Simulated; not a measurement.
AlGa₃N₄ in space group P3m1 (No. 156; Pearson symbol hP8), the unnamed program at the PBEsol level (PAW), all energies at zero smearing, with the estimated change up to a 700 eV cutoff added, with one set of potentials and settings (totals compare only within such a set). Cell of 8 atoms (3 Ga, 4 N, 1 Al): -13274.489 eV.

| element | reference phase | E (eV/atom) |
|---|---|---|
| Ga | Cmce, 4 atoms in the cell | -3743.2073 |
| N | Pa-3, 8 atoms in the cell | -378.4910 |
| Al | Fm-3m, 1 atoms in the cell | -524.5512 |

Formation energy per atom, worked out: (-13274.489 − 3×(-3743.2073) − 4×(-378.4910) − 1×(-524.5512))/8 = -0.794 eV/atom (-77 kJ per mol of atoms), at 0 K, without zero-point energy or fitted corrections.

The start of the workflow was typed in or built on a structure type; neither database checked (COD, Materials Project) lists it. Its standing as an ambient phase is unchecked. The cell was relaxed with PBEsol under the symmetry of its start; whether a distortion lowers the energy is not shown. The references are the lowest solids computed at this level, not always the standard phases (solids in place of the gases).

Potentials: the earlier of the program's two PAW sets. The files were generated under PBE; for other functionals the program regenerates the frozen cores, and for LDA and PBEsol the local potential too.
